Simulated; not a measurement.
InGaP2 in space group R3m (No. 160; In on 3a, Ga on 3a, P on 3a, P on 3a) at seven volumes, the unnamed program at the PBE level (PAW), shape and atoms relaxed at each. One row is withheld.

| V (Å³/atom) | P (GPa) | gap on the k-mesh (eV) |
|---|---|---|
| 21.510 | 7.68 | 0.98 |
| 22.220 | 4.68 | 0.83 |
| 22.929 | ? | ? |
| 23.638 | 0.00 | 0.53 |
| 24.347 | -1.81 | 0.39 |
| 25.056 | -3.34 | 0.25 |
| 25.765 | -4.63 | 0.12 |

### Question
Fit the shown pressures and predict the withheld one.

### Answer
P = (3/2)B₀(x^(7/2) − x^(5/2))[1 + (3/4)(B′ − 4)(x − 1)] with x = (V₀/V)^(2/3). Least squares on the six rows gives V₀ = 23.638 Å³/atom, B₀ = 65.5 GPa, B′ = 4.60. At V = 22.929, x = 1.0205 and P = 2.14 GPa. The run itself gave 2.15 GPa.

### Question
Do the same for the gap.

### Answer
A parabola in y = ln(V/V₀) gives E_g = 0.53 + (-4.8)y + (0)y² eV; at y = -0.0305 that is 0.68 eV. The run gave 0.68 eV.

The workflow started from a Materials Project entry (that database holds measured and hypothetical structures alike); the Crystallography Open Database copy checked does not list it. With In and Ga taken as one species the cell has the higher symmetry F-43m, so it may be an ordered model of a mixed-site phase. Whether it is the stable phase at ambient conditions was not checked. The cell was relaxed with PBE under the symmetry of its start; whether a distortion lowers the energy is not shown. Spin–orbit coupling is left out wherever it is not named.

Potentials: the later of the program's two PAW sets.
